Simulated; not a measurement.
With DFT-PBE with PAW potentials, FeBiO3 in the trigonal phase (R-3; Bi on 6c, Fe on 3a, Fe on 3b, O on 18f) relaxes to a = 5.646 Å, c = 13.718 Å. Fe on 3a has 6 nearest neighbours from 2.05 Å (octahedral); Fe on 3b has 6 nearest neighbours from 2.03 Å (octahedral). Against the elements it lies at -1.14 eV/atom, with no fitted shifts.

The Kohn–Sham gap is 0.44 eV (indirect). The valence maximum lies at L and the conduction minimum at T. Electrons at the band edge weigh 1.7, 1.7, 1.9 mₑ (principal values). The hole mass is 0.31, 0.93, 1.7 mₑ (principal values). The magnetic state found is antiferromagnetic.

The start of the workflow was typed in or built on a structure type; neither database checked (COD, Materials Project) lists it. It is not the phase usual at ambient conditions (space group No. 161). The cell was relaxed with PBE under the symmetry of its start, as lowered by the spin order; whether a distortion lowers the energy is not shown. Magnetic state: antiferromagnetic, chosen from 3 collinear starts compared on coarse meshes (ties went to the first, and starts can fall back to one state), not a proven ground state. The volume moved by 16 % from the start of the relaxation. No Hubbard U is applied. The references are the lowest solids computed at this level, not always the standard phases (solids in place of the gases). Scalar-relativistic: spin–orbit coupling is off unless named, which matters more the heavier the elements.

Potentials: the earlier of the program's two PAW sets.
